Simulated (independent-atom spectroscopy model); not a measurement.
**Gd₃Co₁₁B₄: electron backscattering and penetration**

Material: Gd₃Co₁₁B₄, density 8.994 g/cm³ (from a DFT-relaxed cell). Monte Carlo simulation with 6000 electron tracks, free-atom Dirac elastic cross sections and the Joy-Luo stopping power; no straggling, secondaries or channelling.

Beam tilt 70° from the normal.

```tsv
beam (keV)	backscatter coefficient	mean exit energy / beam energy	depth holding 99 % of tracks (nm)	median deposition depth (nm)	radius holding 90 % of exits (nm)
3	0.58	0.78	48	10	28
25	0.62	0.83	1300	330	760
30	0.62	0.84	1800	470	1000
```

Run: 1.4 s of CPU time on 1 thread of Intel(R) Xeon(R) Processor @ 2.60GHz (shared host), peak memory 0.87 GiB.
